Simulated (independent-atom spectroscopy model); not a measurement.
**Angle-resolved photoemission from 0.33 nm LiF on InP**

Calculated: angle-resolved photoelectron peak ratio of a uniform film on a substrate, with effective attenuation lengths from TPP-2M inelastic mean free paths (nominal band gaps) corrected for elastic scattering by the single-scattering albedo, Dirac-Hartree-Slater cross sections, magic-angle geometry in the dipole approximation. Angles are from the surface normal. Film LiF (2.4 g/cm³) on InP (4.81 g/cm³), photon energy 5414.7 eV, peaks F 1s (film) and In 2p3/2 (substrate).

Attenuation lengths: 14.0 nm for the film peak in the film, 5.75 nm for the substrate peak in the film and 2.98 nm in the substrate.

The ratio is R = R∞·[1 − exp(−d/(L_f cos θ))]/exp(−d/(L_s cos θ)), with L_f and L_s the first two lengths and R∞ = 0.3845 the ratio of the bulk signals, which holds the third.

```
emission angle (°)  film/substrate ratio
                 0               0.00946
                10               0.00961
                20                0.0101
                30                0.0110
                40                0.0125
                45                0.0136
                50                0.0151
                55                0.0171
```
